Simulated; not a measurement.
NiGe (MnP type, space group Pnma)

```yaml
crystal:
  lattice:
    - [5.40742, 0.00000, 0.00000]
    - [0.00000, 3.47344, 0.00000]
    - [0.00000, 0.00000, 5.84671]
  atoms:
    - { symbol: Ni, position: [0.50562, 0.25000, 0.69027] }
    - { symbol: Ni, position: [0.00562, 0.25000, 0.80973] }
    - { symbol: Ni, position: [0.49438, 0.75000, 0.30973] }
    - { symbol: Ni, position: [0.99438, 0.75000, 0.19027] }
    - { symbol: Ge, position: [0.68992, 0.25000, 0.08694] }
    - { symbol: Ge, position: [0.18992, 0.25000, 0.41306] }
    - { symbol: Ge, position: [0.31008, 0.75000, 0.91306] }
    - { symbol: Ge, position: [0.81008, 0.75000, 0.58694] }
```

Equation-of-state scan: isotropic scaling of the cell above, V₀ being its volume. The atoms relax within the cell's symmetry.

Level of theory: PBE (plane waves to 420 eV, PAW, scalar-relativistic). k mesh 9×13×8 (Γ-centred), Fermi-Dirac smearing 0.05 eV. The energy includes the smearing's −TS. Compression counts positive. With the shape held, the modulus is that of even scaling; a crystal free to change shape is softer. NiGe is run without spin polarisation. NiGe was relaxed with its symmetry unable to fall. Relaxed NiGe has the space group of a phase filed in the COD or a table of measured cells, and wasn't matched to it further. ΔE is measured from the relaxed starting cell. The last digit holds for this mesh only.

```
V (Å³/atom)  ΔE (meV/atom)
-----------  -------------
12.354            withheld
12.697                37.9
13.041                16.0
13.384                 3.8
13.727                 0.0
14.070                 3.4
14.413                13.1
14.756                28.2
15.100                47.9
```

Fit a third-order Birch-Murnaghan form (E₀, V₀, B₀, B₀′ free) to the given rows and predict ΔE at V = 12.354.

Least squares on the 8 given rows: ΔE = E₀ + (9V₀B₀/16)·y²·[2 + (B₀′ − 4)y], y = (V₀/V)^(2/3) − 1, with V₀ = 13.727 Å³/atom, B₀ = 134.8 GPa (160.2 GPa = 1 eV/Å³; the term in eV is multiplied by 1000), B₀′ = 4.87, E₀ = 0.00 meV/atom; root-mean-square residual 0.03 meV/atom. At 12.354 the fit gives 71.0 meV/atom; the calculation gives 71.1 meV/atom, so the extrapolation is off by -0.1 (-0.1 %). For the pressure the fit gives 18.4 GPa against the computed 18.4 GPa.

(Under strain, the slope of the energy per volume gives the stress and its curvature an elastic modulus.)
